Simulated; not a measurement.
HfO$_{2}$ (fluorite), relaxed and computed with several functionals (plane waves, PAW). Much of their spread follows the volume that each gives.

| functional | V (Å³/atom) | B₀ by P(V) fit (GPa) |
|---|---|---|
| HSE06 | 10.77 | 271 |
| r²SCAN | 10.79 | 271 |
| LDA | 10.43 | ? |
| PBE | 11.04 | 246 |

Q: Fit a straight line to ln B₀ against ln V and predict the withheld value.

A: Least squares on the 3 shown rows: ln B₀ = -4.04 × ln V + (15.208), with a scatter of 0 %. For LDA this gives 310. The run itself gave 282. HSE06 and r²SCAN nearly coincide, so the line rests on what amounts to two points, and LDA lies outside their range of volumes: the small scatter says nothing about how far such an extrapolation can be trusted.

Not the usual ambient phase: HfO2, fluorite. Unstable at this level: HfO2, fluorite with r²SCAN; HfO2, fluorite with LDA. All cells were relaxed under the symmetry of their starts (and spin orders); stability against distortions was not tested throughout. Rows with no word on spin ran without spin polarisation. Scalar-relativistic: spin–orbit coupling is off unless named, which matters more the heavier the elements.

Potentials: the earlier of the program's two PAW sets. The files were generated under PBE; for other functionals the program regenerates the frozen cores, and for LDA and PBEsol the local potential too.

The program is a plane-wave DFT code.
